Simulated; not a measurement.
Formation energies at 0 K from the unnamed program at the PBE level (PAW), against the elements in the same set-up, with no fitted corrections:

```
phase                                        ΔH_f (eV/atom)
-------------------------------------------  --------------
YIn, CsCl type                                       -0.508
YIn3, Cu3Au type                                     -0.433
Y2In, P6_3/mmc (Y on 2a, Y on 2d, In on 2c)          -0.400
Y3In5, Cmcm (Pearson symbol oS32)                    -0.503
```

Is Y3In5, Cmcm (Pearson symbol oS32) stable against these phases and the elements?

The lowest competing mixture is 0.50 YIn3 + 0.50 YIn (fractions of atoms) at -0.471 eV/atom, so it lies 32 meV/atom below it and is stable within this set. The full set behind this holds at least three quarters of the ordered compounds of these elements in the selection from the Crystallography Open Database that was checked; others could change the result.

Spin orders computed, not proven ground states: Y2In, P6_3/mmc (Y on 2a, Y on 2d, In on 2c) ferromagnetic. Standing as an ambient phase not checked: Y3In5, Cmcm (Pearson symbol oS32); YIn, CsCl type; YIn3, Cu3Au type; Y2In, P6_3/mmc (Y on 2a, Y on 2d, In on 2c). All cells were relaxed under the symmetry of their starts (and spin orders); stability against distortions was not tested throughout. Rows with no word on spin ran without spin polarisation. Spin–orbit coupling is left out wherever it is not named.

Potentials: the earlier of the program's two PAW sets.

Formation energies count from the lowest solids of the elements computed at the same level, not from gases.
